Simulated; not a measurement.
Ge2Mo in space group Fddd (No. 70; Ge on 16f, Mo on 8a) under volume change, PBEsol (plane waves, PAW), shape and atoms relaxed at each volume.

```
V (Å³/atom)  E − E(relaxed) (meV/atom)  P (GPa)
-----------  -------------------------  -------
13.559                            76.3    20.17
14.006                               …        …
14.453                             7.3     5.45
14.900                             0.0     0.01
15.347                               …        …
15.794                            20.5    -6.75
16.241                            42.6    -9.15
```

Question: Complete the blanks.

Answer: 
- 15.347, E − E(relaxed) (meV/atom): 5.7
- 15.347, P (GPa): -3.84
- 14.006, E − E(relaxed) (meV/atom): 31.6
- 14.006, P (GPa): 12.14

Question: What does a third-order Birch–Murnaghan fit give for V₀, B₀ and B′?

Answer: V₀ = 14.92 Å³/atom, B₀ = 149 GPa, B′ = 7.4.

The cell is a constructed one: a structure type filled with these elements; neither database checked (COD, Materials Project) lists it. COD files the formula under space group No. 62. Whether it is the stable phase at ambient conditions was not checked. Symmetry was held in the PBEsol relaxation; its stability against distortions is not shown here. No spin polarisation was allowed.

Potentials: the earlier of the program's two PAW sets. The files were generated under PBE; for other functionals the program regenerates the frozen cores, and for LDA and PBEsol the local potential too.
